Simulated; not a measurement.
Ca$_{6}$Sb$_{2}$PN in space group Fm-3m (No. 225; Ca on 24e, Sb on 8c, P on 4a, N on 4b) at seven volumes, plane-wave PAW PBE, atoms relaxed at each in a fixed cubic cell. One row is withheld.

| V (Å³/atom) | P (GPa) | gap on the k-mesh (eV) |
|---|---|---|
| 24.310 | ? | ? |
| 25.111 | 3.31 | 0.53 |
| 25.913 | 1.53 | 0.58 |
| 26.714 | 0.00 | 0.63 |
| 27.515 | -1.31 | 0.66 |
| 28.317 | -2.44 | 0.70 |
| 29.118 | -3.41 | 0.72 |

Question: Fit the shown pressures and predict the withheld one.

Answer: P = (3/2)B₀(x^(7/2) − x^(5/2))[1 + (3/4)(B′ − 4)(x − 1)] with x = (V₀/V)^(2/3). Least squares on the six rows gives V₀ = 26.715 Å³/atom, B₀ = 47.1 GPa, B′ = 4.06. At V = 24.310, x = 1.0649 and P = 5.38 GPa. The run itself gave 5.39 GPa.

Question: Do the same for the gap.

Answer: A parabola in y = ln(V/V₀) gives E_g = 0.63 + (1.4)y + (-3)y² eV; at y = -0.0943 that is 0.47 eV. The run gave 0.48 eV.

The start of the workflow was typed in or built on a structure type; neither database checked (COD, Materials Project) lists it. Whether it is the stable phase at ambient conditions was not checked. Symmetry was held in the PBE relaxation; its stability against distortions is not shown here. Spin–orbit coupling is left out wherever it is not named.

Potentials: the later of the program's two PAW sets.
